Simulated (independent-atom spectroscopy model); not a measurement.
Simulated survey. Each area is atoms × Dirac-Hartree-Slater cross section × dipole angular factor (unpolarised light) × TPP-2M mean free path, with flat transmission and tabulated elemental binding energies, so there are no chemical shifts. The TPP-2M gap parameter is set to 0, which shortens the paths if the solid is an insulator. At this photon energy non-dipole terms are ignored and TPP-2M is extrapolated. Listed are full shells bound by more than 14 eV, with kinetic energy above 150 eV and area above 1 % of the strongest (a doublet is listed only if both partners pass the cuts on binding and kinetic energy, and then whole if its stronger partner passes 1 %); Auger lines and the 2s levels of N, O and F are left out, and shallow levels are bands in real solids. Conditions: photon energy 9251.7 eV, 90° between source and analyser; density 7.684 g/cm³.

Task: Which composition gives this spectrum?

```
binding energy (eV)  relative intensity
               22.0                 1.5
               83.6                 6.9
              122.5                 1.8
              127.7                 2.3
              133.0                 1.8
              137.1                 4.6
              257.0                 7.0
              284.0                 4.1
              360.0                 5.0
              484.9                 4.7
              493.2                 3.4
              714.6                23.2
              756.5                13.2
              884.7                21.0
              932.7                 4.7
              952.3                 2.6
             1096.7                11.6
             1127.5                11.0
             1158.6                 8.3
             1481.0                28.9
             1614.0                16.5
             1800.0                17.8
             3929.0               100.0
             4156.0                55.9
             4465.0                65.5
             6977.0                65.8
             7617.0                29.7
             8052.0                16.9
             8979.0                12.2
```

In this model the signal per atom, relative to the largest, is 1.00 for the peak at 6977.0, 0.760 for the peak at 3929.0, 0.185 for the peak at 8979.0.

A. EuCu₂Sn₂
B. Eu₃Cu₈Sn₄
C. EuCuSn
D. EuCuSn₂

Result: D. Assignments: 22.0 Eu 5p, 83.6 Sn 4p, 122.5 Cu 3s, 127.7 Eu 4d5/2, 133.0 Eu 4d3/2, 137.1 Sn 4s, 257.0 Eu 4p3/2, 284.0 Eu 4p1/2, 360.0 Eu 4s, 484.9 Sn 3d5/2, 493.2 Sn 3d3/2, 714.6 Sn 3p3/2, 756.5 Sn 3p1/2, 884.7 Sn 3s, 932.7 Cu 2p3/2, 952.3 Cu 2p1/2, 1096.7 Cu 2s, 1127.5 Eu 3d5/2, 1158.6 Eu 3d3/2, 1481.0 Eu 3p3/2, 1614.0 Eu 3p1/2, 1800.0 Eu 3s, 3929.0 Sn 2p3/2, 4156.0 Sn 2p1/2, 4465.0 Sn 2s, 6977.0 Eu 2p3/2, 7617.0 Eu 2p1/2, 8052.0 Eu 2s, 8979.0 Cu 1s. Intensity over signal per atom gives Eu 65.8/1.00 ≈ 66, Sn 100.0/0.760 ≈ 130, Cu 12.2/0.185 ≈ 66, in the ratio 1 : 2 : 1.
